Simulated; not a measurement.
The elements of this relaxed trial crystal are hidden behind letters.

```
lattice vectors (Å)
   4.6893    0.0000    0.0000
   0.0000    4.6893    0.0000
   0.0000    0.0000    4.6893
fractional positions
X 0.0000 0.5000 0.5000
X 0.5000 0.0000 0.5000
X 0.5000 0.5000 0.0000
Z 0.0000 0.0000 0.0000
Q 0.5000 0.5000 0.5000
```

All numbers below come from DFT PBE, scalar-relativistic, plane waves, PAW. Settings of the last relaxation (5-atom cell): 420 eV, 8×8×8 k points, Gaussian smearing of 0.10 eV, no spin polarisation.

```
Space group                              : Pm-3m (No. 221)
Conventional cell                        : a = 4.689 Å
Volume per atom                          : 20.62 Å³
Density                                  : 4.19 g/cm³
Formation energy                         : −0.41 eV/atom
Gap on the 8×8×8 mesh of the 5-atom cell : 0 eV (a metal)
```

Energies are uncorrected and count from the elements' standard states at the same level.

Q: X is a d-block element of period 4, Z is a p-block element of period 5 and Q is a p-block element of period 2. Which elements are they?

A: X = Sc, Z = In, Q = B, so the formula is Sc3InB, here in the antiperovskite type. Density times volume gives a mean mass of 4.19 × 20.62/1.6605 = 52.0 u per atom, and this set has 52.1 u. Among the elements that the hints allow, noble gases aside, only these give it. Sc is surrounded by 2 B at 2.34 Å, 4 In at 3.32 Å and 8 Sc at 3.32 Å; In is surrounded by 12 Sc at 3.32 Å; B has 6 Sc at 2.34 Å.

Symmetry constrained the relaxation, so the result can be a saddle point.

Wall times with 5 atoms in the input, where recorded: PBE single point (2 runs), 3.7 to 6.5 s each; PBE cell relaxation (2 runs), 11 to 27 s each. They ran on one thread of Intel Xeon at 2.7 GHz. Launch command: `dft run input.yaml --threads 1 --pin off --max-ram 2560MiB --backend cpu --events-out ev --progress --plain --runs-dir out`. Each time covers all that its run computed. The hosts were shared with other jobs. The program was a development build.
